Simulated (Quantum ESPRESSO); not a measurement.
Field gradients of CdBr₂ from PBE PAW (JTH datasets; density from pw.x of a modified build of Quantum ESPRESSO, gradients reconstructed from it by a script). The input of pw.x:

```
&CONTROL
  calculation = 'scf'
  prefix = 'x'
  pseudo_dir = './pseudo'
  outdir = './out'
  tprnfor = .true.
/
&SYSTEM
  ibrav = 0
  nat = 3
  ntyp = 2
  ecutwfc = 40
  ecutrho = 160
  occupations = 'fixed'
  nbnd = 17
/
&ELECTRONS
  conv_thr = 1e-11
/
ATOMIC_SPECIES
Cd 112.414 Cd.GGA_PBE-JTH.UPF
Br 79.904 Br.GGA_PBE-JTH.UPF
CELL_PARAMETERS angstrom
    1.991003987208     1.149506687972     6.620320200000
   -1.991003987208     1.149506687972     6.620320200000
   -0.000000000000    -2.299013375944     6.620320200000
ATOMIC_POSITIONS crystal
Cd     0.000000000000     0.000000000000     0.000000000000
Br     0.747018602800     0.747018602800     0.747018602800
Br     0.252981397200     0.252981397200     0.252981397200
K_POINTS automatic
7 7 7 0 0 0
```
The cell was made here from a computed Materials Project entry: strained by +2 % along the unique axis and by -1 % across it, atoms relaxed (PBE without dispersion, pw.x of Quantum ESPRESSO, symmetry kept). The parent is CdBr2 in R-3m; whether this form has been observed was not checked. Stability against distortions was not tested.

Vzz is the sum of three terms, each taken along its main axis: the smooth valence density, the ions (nucleus and frozen core) with the augmentation charges of all other spheres, and the all-electron minus smooth density in the atom's own sphere. The split hangs on the datasets.  Cores are frozen. Against all-electron runs on small test molecules, this scheme's |Vzz| missed by −5 % on Br. Cd had no test against all-electron runs.

```csv
site,smooth valence density,ions and other spheres,own sphere,Vzz (a.u.)
Cd (atom 1),0.104,-0.105,(withheld),(withheld)
"Br (atoms 2, 3)",0.002,-0.009,(withheld),(withheld)
```

### Question
Some entries are withheld; supply them.

### Answer

- Cd (atom 1), own sphere: 0.055
- Cd (atom 1), Vzz (a.u.): 0.054
- Br (atoms 2, 3), own sphere: -0.296
- Br (atoms 2, 3), Vzz (a.u.): -0.303
